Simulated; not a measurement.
According to PBEsol in a plane-wave PAW code, SnGe in the orthorhombic phase (Pmma; Ge on 2e, Sn on 2f) relaxes to a = 4.300 Å, b = 4.330 Å, c = 6.158 Å. Ge has 4 nearest neighbours from 2.54 Å (tetrahedral); Sn has 4 nearest neighbours from 2.65 Å (tetrahedral). Against the elements it lies at 0.076 eV/atom, with no fitted shifts.

Electronic character: metallic (no gap).

The bulk modulus is 50.9 GPa.

The start of the workflow was typed in or built on a structure type; neither database checked (COD, Materials Project) lists it. Whether it is the stable phase at ambient conditions was not checked. Symmetry was held in the PBEsol relaxation; its stability against distortions is not shown here. The references are the lowest solids computed at this level, not always the standard phases. Scalar-relativistic: spin–orbit coupling is off unless named, which matters more the heavier the elements.

Potentials: the earlier of the program's two PAW sets. The files were generated under PBE; for other functionals the program regenerates the frozen cores, and for LDA and PBEsol the local potential too.
